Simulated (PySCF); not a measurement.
# Data sheet of HF2OS+ (SMILES [OH+]=S(F)F)

**Molecular properties.** Highest occupied level: -18.20 eV (B3LYP/def2-TZVPD, PySCF) [1]. Highest occupied level: -16.74 eV (PBE/def2-TZVPD, PySCF) [1]. Mean static polarisability: 24.2 bohr³ (B3LYP/def2-TZVPD, PySCF) [1]. Mean static polarisability: 25.0 bohr³ (PBE/def2-TZVPD, PySCF) [1]. Orbital gap: 9.28 eV (B3LYP/def2-TZVPD, PySCF) [1]. Orbital gap: 7.06 eV (PBE/def2-TZVPD, PySCF) [1].

[1] gas phase, geometry B3LYP-D3(BJ)/def2-SVP.

Read each number with its level of theory.
